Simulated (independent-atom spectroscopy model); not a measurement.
X-ray reflectivity of Co / SiO₂

Model calculation of the specular X-ray reflectivity by Parratt recursion with Névot-Croce roughness and Henke factors; no beam divergence or background; θ is the grazing angle of incidence, not 2θ. Photon energy 8047.8 eV; layers from the top.

```
layer  density (g/cm³)  thickness (nm)  roughness of its top (nm)
   Co             8.88            2.04                       0.19
 SiO₂              2.2       substrate                       0.68
```

```tsv
θ (°)	log₁₀ R
0.1	-0.04
0.15	-0.06
0.2	-0.11
0.25	-0.63
0.3	-0.89
0.35	-1.07
0.4	-1.22
0.45	-1.36
0.5	-1.48
0.55	-1.59
0.6	-1.69
0.65	-1.79
0.7	-1.89
0.75	-1.99
0.8	-2.08
0.85	-2.18
0.9	-2.27
0.95	-2.36
1	-2.46
1.05	-2.55
1.1	-2.64
1.15	-2.74
1.2	-2.83
1.25	-2.93
1.3	-3.02
1.35	-3.12
1.4	-3.22
1.45	-3.32
1.5	-3.41
1.55	-3.51
1.6	-3.60
1.65	-3.69
1.7	-3.78
1.75	-3.87
1.8	-3.95
1.85	-4.02
1.9	-4.09
1.95	-4.15
2	-4.21
2.05	-4.26
2.1	-4.31
2.15	-4.36
2.2	-4.40
2.25	-4.44
2.3	-4.47
2.35	-4.51
2.4	-4.54
2.45	-4.58
2.5	-4.61
2.55	-4.65
2.6	-4.68
2.65	-4.72
2.7	-4.76
2.75	-4.79
2.8	-4.83
2.85	-4.87
2.9	-4.91
2.95	-4.94
3	-4.98
3.05	-5.02
```

The reflectivity stays below one half from 0.25° on. Away from its ends the grid shows no minima deeper than 0.02 in log₁₀ R, and log₁₀ R is -5.0 at 3.05°.
